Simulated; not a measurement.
The relaxed structure here is a generated cell of NiSb: the first start was made by a random draw of sites in a space group, and the end was not matched to a known phase here, so it may be hypothetical.

A relaxed structure of NiSb. Space group Ccc2 (No. 37). Level of theory: PBE (plane waves to 420 eV, PAW, scalar-relativistic).

```xyz
8
Lattice="1.9475 -7.3061 0.0000 1.9475 7.3061 0.0000 0.0000 0.0000 5.3349" Properties=species:S:1:pos:R:3 pbc="T T T"
Ni     0.9737     3.6531     3.9957
Ni     0.9737    -3.6531     1.3283
Ni     1.9475     0.0000     4.5863
Ni     1.9475     0.0000     1.9189
Sb     2.9167    -1.9548     0.6408
Sb     0.9783     1.9548     0.6408
Sb     0.9783    -1.9548     3.3083
Sb     2.9167     1.9548     3.3083
```

```yaml
volume_per_atom: 18.98 Å³
band_gap: zero (metallic)
Density of states at the Fermi level: about 0.57 states/eV/atom (0.05 eV Fermi–Dirac broadening, 12×12×9 k-mesh)
magnetic_moment: zero (the starting moments vanished)
shortest_distances: Ni–Sb 2.53 Å; Ni–Ni 2.67 Å; Sb–Sb 3.30 Å
k-mesh: 12×12×9
```

Band energies at high-symmetry points (eV from the Fermi level; labels of this space group; no spin-orbit coupling), from −5 eV up to 5.0 eV:

```csv
point,energies
Γ,-4.57 -3.69 -3.40 -2.60 -2.58 -2.25 -2.25 -2.11 -2.03 -1.99 -1.85 -1.81 -1.77 -1.69 -1.38 -1.36 -1.26 -1.20 -1.15 -1.07 -0.83 -0.63 -0.46 -0.40 1.20 1.69 2.00 2.88 2.91 3.38 3.75 3.94 4.13 4.35
Y,-4.43 -3.75 -3.08 -2.88 -2.35 -2.30 -2.12 -2.08 -1.99 -1.88 -1.79 -1.74 -1.42 -1.41 -1.35 -1.32 -1.19 -1.18 -1.05 -0.66 -0.53 -0.35 0.23 0.73 0.92 2.42 2.47 3.42 3.61 3.68 4.12 4.73 4.86
C0,-4.73 -4.42 -4.09 -3.84 -3.80 -3.47 -3.37 -3.36 -3.05 -2.92 -2.70 -2.62 -2.09 -1.65 -1.61 -1.57 -1.49 -1.38 -1.24 -1.16 -1.13 -1.03 -0.75 -0.74 -0.67 -0.33 -0.29 -0.24 0.21 0.35 0.85 1.85 3.54 3.94 4.20
Σ0,-4.73 -4.42 -4.09 -3.84 -3.80 -3.47 -3.37 -3.36 -3.05 -2.92 -2.70 -2.62 -2.09 -1.65 -1.61 -1.57 -1.49 -1.38 -1.24 -1.16 -1.13 -1.03 -0.75 -0.74 -0.67 -0.33 -0.29 -0.24 0.21 0.35 0.85 1.85 3.54 3.94 4.20
Z,-2.99 -2.99 -2.75 -2.75 -2.72 -2.72 -2.12 -2.12 -1.98 -1.98 -1.83 -1.83 -1.71 -1.71 -1.56 -1.56 -1.45 -1.45 -1.35 -1.35 0.15 0.15 0.84 0.84 0.86 0.86 1.27 1.27 1.81 1.81 4.17 4.17 4.96 4.96
A0,-3.94 -3.94 -2.97 -2.97 -2.24 -2.24 -2.04 -2.04 -1.77 -1.77 -1.66 -1.66 -1.55 -1.55 -1.28 -1.28 -0.96 -0.96 -0.88 -0.88 -0.63 -0.63 0.71 0.71 1.44 1.44 2.50 2.50 3.78 3.78
E0,-3.94 -3.94 -2.97 -2.97 -2.24 -2.24 -2.04 -2.04 -1.77 -1.77 -1.66 -1.66 -1.55 -1.55 -1.28 -1.28 -0.96 -0.96 -0.88 -0.88 -0.63 -0.63 0.71 0.71 1.44 1.44 2.50 2.50 3.78 3.78
T,-4.33 -4.33 -3.45 -3.45 -2.84 -2.84 -2.55 -2.55 -2.43 -2.43 -2.30 -2.30 -1.91 -1.91 -1.64 -1.64 -1.53 -1.53 -1.38 -1.38 -1.14 -1.14 -0.65 -0.65 0.54 0.54 0.59 0.59 1.28 1.28 1.96 1.96 4.33 4.33
```

No spin polarisation in the result: the starting moments vanished. A magnetic state may lie lower.

The run could not lose the symmetry of its start, so the end can be a saddle point.
